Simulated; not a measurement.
The relaxed structure here is a generated cell of ScAu: the first start was made by placing the elements on the sites of a structure type, and the end was not matched to a known phase here, so it may be hypothetical.

The end point of a relaxation of ScAu. Space group R3m (No. 160), AFLOW prototype AB_hR6_160_b_b (B13, as in NiS). Method: PBE (plane waves to 420 eV, PAW, scalar-relativistic).

```cif
data_Au3Sc3
_chemical_formula_sum 'Sc3 Au3'
_space_group_name_H-M_alt 'P 1'
_space_group_IT_number 1
_cell_length_a 6.97334
_cell_length_b 6.97334
_cell_length_c 6.97334
_cell_angle_alpha 117.440
_cell_angle_beta 117.440
_cell_angle_gamma 117.440
loop_
_space_group_symop_operation_xyz
  'x, y, z'
loop_
_atom_site_label
_atom_site_type_symbol
_atom_site_fract_x
_atom_site_fract_y
_atom_site_fract_z
_atom_site_occupancy
Sc1 Sc 0.01749 0.01749 0.64009 1
Sc2 Sc 0.01749 0.64009 0.01749 1
Sc3 Sc 0.64009 0.01749 0.01749 1
Au1 Au 0.32117 0.32117 0.56938 1
Au2 Au 0.32117 0.56938 0.32117 1
Au3 Au 0.56938 0.32117 0.32117 1
```

```json
{
  "volume_per_atom": "23.11 Å³",
  "density": "8.69 g/cm³",
  "band_gap": "no gap (metallic)",
  "Density of states at the Fermi level": "about 0.84 states/eV/atom (0.05 eV Fermi–Dirac broadening, 14×14×14 k-mesh)",
  "shortest_distances": "Au–Sc 2.65 Å; Au–Au 2.96 Å; Sc–Sc 3.38 Å",
  "k-mesh": "14×14×14"
}
```

Band energies at high-symmetry points (eV from the Fermi level; labels of this space group; no spin-orbit coupling), from −5 eV up to 1.4 eV:

```
point                                                                                                        energies
-----  --------------------------------------------------------------------------------------------------------------
Γ             -4.73 -4.73 -4.68 -4.68 -4.61 -4.39 -4.18 -3.96 -3.96 -3.00 -3.00 -1.65 -1.25 -1.25 0.45 0.97 1.04 1.04
L            -4.88 -4.65 -4.59 -4.56 -4.54 -3.91 -3.84 -3.62 -2.60 -2.26 -1.70 -1.41 -0.71 -0.36 -0.15 0.05 0.16 0.68
T      -4.96 -4.64 -4.64 -4.52 -4.52 -3.79 -3.79 -3.70 -2.58 -1.84 -1.84 -1.16 -0.61 -0.61 -0.43 -0.43 0.66 1.31 1.31
P0            -4.86 -4.62 -4.62 -4.54 -4.54 -3.90 -3.70 -3.70 -3.03 -2.20 -2.20 -1.55 -0.21 -0.21 0.03 0.03 0.09 0.52
P2            -4.86 -4.62 -4.62 -4.54 -4.54 -3.90 -3.70 -3.70 -3.03 -2.20 -2.20 -1.55 -0.21 -0.21 0.03 0.03 0.09 0.52
F             -4.77 -4.73 -4.69 -4.65 -4.59 -4.37 -4.26 -3.96 -3.89 -3.83 -3.30 -2.19 -0.41 -0.23 0.56 0.64 0.83 1.02
```

No spin polarisation in the result.

The run could not lose the symmetry of its start, so the end can be a saddle point.
